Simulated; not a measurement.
Ta2CF2:
```yaml
crystal:
  lattice:
    - [3.20698, 0.00000, 0.00000]
    - [-1.60349, 2.77733, 0.00000]
    - [0.00000, 0.00000, 36.00000]
  atoms:
    - { symbol: F, position: [0.33333, 0.66667, 0.43087] }
    - { symbol: Ta, position: [0.66667, 0.33333, 0.46978] }
    - { symbol: C, position: [0.00000, 0.00000, 0.50000] }
    - { symbol: Ta, position: [0.33333, 0.66667, 0.53022] }
    - { symbol: F, position: [0.66667, 0.33333, 0.56913] }
```
The layer is periodic in x and y and isolated along z.

Relaxed with PBE.

Problem. All from PBE in a plane-wave PAW code, unless another level is named. Give the electronic character.

Solution. metallic.

Problem. What about the work function?

Solution. 3.86 eV.

Problem. Next, the gap with spin–orbit coupling?

Solution. none.

Space group P-3m1 (M2XT2 MXene (fcc sites)-type). The layer was typed in or built on a layer type; whether it exists free-standing was not checked. Symmetry was held in the PBE relaxation; its stability against distortions is not shown here. No spin polarisation was allowed. Scalar-relativistic: spin–orbit coupling is off unless named, which matters more the heavier the elements.

Potentials: the later of the program's two PAW sets.
